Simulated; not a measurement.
## Ir in Pm-3m

```cif
data_Ir
_chemical_formula_sum 'Ir1'
_space_group_name_H-M_alt 'Pm-3m'
_space_group_IT_number 221
_space_group_name_Hall '-P 4 2 3'
_cell_length_a 2.54121
_cell_length_b 2.54121
_cell_length_c 2.54121
_cell_angle_alpha 90.000
_cell_angle_beta 90.000
_cell_angle_gamma 90.000
loop_
_atom_site_label
_atom_site_type_symbol
_atom_site_symmetry_multiplicity
_atom_site_Wyckoff_symbol
_atom_site_fract_x
_atom_site_fract_y
_atom_site_fract_z
_atom_site_occupancy
Ir1 Ir 1 a 0.00000 0.00000 0.00000 1
```

Decompose the zone-centre vibrations into irreducible representations and say which are IR or Raman active.

Point group m-3m, 1 atom in the primitive cell, 3 modes. Γ = T1u. Acoustic: T1u. IR active: none. Raman active: none. Silent: none. (Labels as in phonopy's character tables, standard setting.)

Cell and atoms are relaxed ones (PBEsol, not spin-polarised, no dispersion term). This is a model phase: the elements were set into a structure type, and it need not exist. (spglib and pymatgen; tolerance 0.01 Å.)
